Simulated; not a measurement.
PbS (rock salt, space group No. 225) at seven volumes, plane-wave PAW HSE06, scaled uniformly. One row is withheld.

```
V (Å³/atom)  P (GPa)  gap on the k-mesh (eV)
-----------  -------  ----------------------
24.182          6.60                    0.43
24.979          4.04                    0.60
25.776          1.86                    0.74
26.573          0.00                    0.87
27.370         -1.59                    0.99
28.168         -2.94                    1.09
28.965             ?                       ?
```

Q: Fit the shown pressures and predict the withheld one.

A: Third-order Birch–Murnaghan: P = (3/2)B₀(x^(7/2) − x^(5/2))[1 + (3/4)(B′ − 4)(x − 1)] with x = (V₀/V)^(2/3). Least squares on the six rows gives V₀ = 26.573 Å³/atom, B₀ = 57.18 GPa, B′ = 4.28. At V = 28.965, x = 0.9442 and P = -4.10 GPa. The run itself gave -4.10 GPa.

Q: Do the same for the gap.

A: A parabola in y = ln(V/V₀) gives E_g = 0.87 + (4.1)y + (-6)y² eV; at y = 0.0862 that is 1.18 eV. The run gave 1.18 eV.

Space group Fm-3m (rock salt). Symmetry was held in the HSE06 relaxation. Spin–orbit coupling is left out wherever it is not named.

Potentials: the earlier of the program's two PAW sets. The files were generated under PBE; for other functionals the program regenerates the frozen cores, and for LDA and PBEsol the local potential too.
